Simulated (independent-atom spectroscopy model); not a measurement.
Calculated for a thin film: kinematic factor at the mean atomic weight, Rutherford cross section in the laboratory frame with L'Ecuyer screening, area = atoms × cross section. Energy loss, isotope splitting and nuclear resonances are left out, resolution is ideal, and atoms about as light as the ion give no peak. Conditions: 2 MeV ⁴He ions, scattering angle 120°.

**Question.** Every element of the compound shows at least one peak. Which elements are present, and in what ratio?

```
energy (keV)  relative intensity
        1721               100.0
        1757                51.4
```

In this model the signal per atom, relative to the largest, is 0.729 for the peak at 1721, 1.00 for the peak at 1757.

**Answer.** Nb₃Br₈. Assignments: 1721 Br, 1757 Nb. Intensity over signal per atom gives Br 100.0/0.729 ≈ 140, Nb 51.4/1.00 ≈ 51, in the ratio 8 : 3.
